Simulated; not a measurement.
SnTe2 (R-3m) was relaxed and computed twice (plane waves, PAW), once with LDA and once with r²SCAN+D4.

```tsv
	run 1	run 2
cell	a = b = 4.167 Å, c = 19.210 Å, α = β = 90.00°, γ = 120.00°	a = 4.0999 Å, b = 4.0999 Å, c = 18.2774 Å, α = 90.00°, β = 90.00°, γ = 120.00°
ΔH_f (eV/atom)	-0.13	-0.10
```

### Question
Which run used which functional?

### Answer
Run 1 is r²SCAN+D4, run 2 is LDA.

Constructed cells (a structure type filled with these elements, in neither database checked): SnTe2, R-3m (Sn on 3a, Te on 6c). Weakly bound layers, chains or molecules computed without a dispersion correction, so cells and soft constants are ill determined: SnTe2, R-3m (Sn on 3a, Te on 6c) with LDA. All cells were relaxed under the symmetry of their starts (and spin orders); stability against distortions was not tested throughout. Spin–orbit coupling is left out wherever it is not named.

Potentials: the earlier of the program's two PAW sets. The files were generated under PBE; for other functionals the program regenerates the frozen cores, and for LDA and PBEsol the local potential too.

The program is a plane-wave DFT code.

Formation energies count from the lowest solids of the elements computed at the same level, not from gases.
